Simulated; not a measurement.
An input:

Input:
```yaml
crystal:
  lattice:
    - [4.9530801251, 0.0, 0.0]
    - [0.0, 5.0231070745, 0.0]
    - [-0.8835757464, 0.0, 5.0963686349]
  atoms:
    - { symbol: Ta, position: [0.294154522, 0.4537433327, 0.7155477662] }
    - { symbol: Ta, position: [0.705845478, 0.5462566673, 0.2844522338] }
    - { symbol: Ta, position: [0.705845478, 0.9537433327, 0.7844522338] }
    - { symbol: Ta, position: [0.294154522, 0.0462566673, 0.2155477662] }
    - { symbol: N, position: [0.4412860123, 0.7440139513, 0.9804900797] }
    - { symbol: N, position: [0.5587139877, 0.2559860487, 0.0195099203] }
    - { symbol: N, position: [0.5587139877, 0.2440139513, 0.5195099203] }
    - { symbol: N, position: [0.4412860123, 0.7559860487, 0.4804900797] }
    - { symbol: O, position: [0.0625720558, 0.3267285709, 0.3463654648] }
    - { symbol: O, position: [0.9374279442, 0.6732714291, 0.6536345352] }
    - { symbol: O, position: [0.9374279442, 0.8267285709, 0.1536345352] }
    - { symbol: O, position: [0.0625720558, 0.1732714291, 0.8463654648] }
kpoints:
  mp_grid: { grid: [6, 6, 6] }
  band_path:
    path:
      - [[0.0, 0.0, 0.0], [0.0, 0.5, 0.0], [0.0, 0.5, 0.5], [0.0, 0.0, 0.5], [0.0, 0.0, 0.0], [-0.5, 0.0, 0.5], [-0.5, 0.5, 0.5], [0.0, 0.5, 0.0], [-0.5, 0.5, 0.0], [-0.5, 0.0, 0.0], [0.0, 0.0, 0.0]]  # Γ-Z-D-B-Γ-A-E-Z-C_2-Y_2-Γ
      - [VBM, CBM]
    npoints: 11
basis: { xc_grid: 2 }
hamiltonian:
  xc: pbesol
  pseudopotentials: { kind: paw }
scf:
  n_extra_bands: 24
  convergence: { dr2_threshold: 0.0000000001 }
  occupations: { method: fixed }
checkpoint: { write: static.run }
output:
  forces: true
  stress: true
  eigenvalues: true
  cutoff_correction: 700 eV
  dos:
    e_range: [-15.0, 12.0]
    de: 0.05
    nscf_kmesh: { grid: [9, 9, 8] }
    projected: { site_lists: { cell: [N, O, Ta] } }
```

**Question.** How many symmetry operations and irreducible k-points will the run report?

**Answer.** 4 operations, 80 of 216 k-points.

**Question.** With a cutoff of 420 eV, how many plane waves at Γ?

**Answer.** 2483.

It took roughly 5 core-minutes on shared server cores.

Space group P2_1/c. The first step of the workflow began from a Materials Project structure, measured or hypothetical; the Crystallography Open Database files this formula in space group No. 14, but the cells were not matched. Whether it is the stable phase at ambient conditions was not checked. The PBEsol relaxation kept the symmetry of its start; whether a distortion lowers the energy is not shown. No spin polarisation was allowed. Spin–orbit coupling is left out wherever it is not named.

Potentials: the later of the program's two PAW sets.

The program is a plane-wave DFT code.
